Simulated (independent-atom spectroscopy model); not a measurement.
Simulated without chemical shifts from Dirac-Slater cross sections, dipole angular factors and TPP-2M paths; analyser transmission is flat. The TPP-2M gap parameter is set to 0, which shortens the paths if the solid is an insulator. Listed are full shells bound by more than 14 eV, with kinetic energy above 150 eV and area above 1 % of the strongest (a doublet is listed only if both partners pass the cuts on binding and kinetic energy, and then whole if its stronger partner passes 1 %); Auger lines and the 2s levels of N, O and F are left out, and shallow levels are bands in real solids. Conditions: photon energy 1253.6 eV, 90° between source and analyser; density 5.891 g/cm³.

Question: Which composition gives this spectrum?

```
binding energy (eV)  relative intensity
               17.0                 3.9
               19.8                 1.9
               37.8                 2.0
               58.9                 5.5
               59.9                 2.8
               99.2                 7.2
               99.8                 3.6
              101.0                 3.4
              109.0                55.7
              149.7                12.3
              206.5                21.5
              223.2                10.0
              291.0                 8.6
              778.1                27.6
              793.2                13.9
              883.8               100.0
              902.4                65.5
              925.1                 8.1
```

In this model the signal per atom, relative to the largest, is 1.00 for the peak at 883.8, 0.553 for the peak at 778.1, 0.0818 for the peak at 149.7.

A. Ce₂Co₃Si₅
B. Ce₂CoSi₃
C. CeCo₉Si₄
D. CeCo₂Si₂

Answer: B. Assignments: 17.0 Ce 5p3/2, 19.8 Ce 5p1/2, 37.8 Ce 5s, 58.9 Co 3p3/2, 59.9 Co 3p1/2, 99.2 Si 2p3/2, 99.8 Si 2p1/2, 101.0 Co 3s, 109.0 Ce 4d, 149.7 Si 2s, 206.5 Ce 4p3/2, 223.2 Ce 4p1/2, 291.0 Ce 4s, 778.1 Co 2p3/2, 793.2 Co 2p1/2, 883.8 Ce 3d5/2, 902.4 Ce 3d3/2, 925.1 Co 2s. Intensity over signal per atom gives Ce 100.0/1.00 ≈ 100, Co 27.6/0.553 ≈ 50, Si 12.3/0.0818 ≈ 150, in the ratio 2 : 1 : 3.
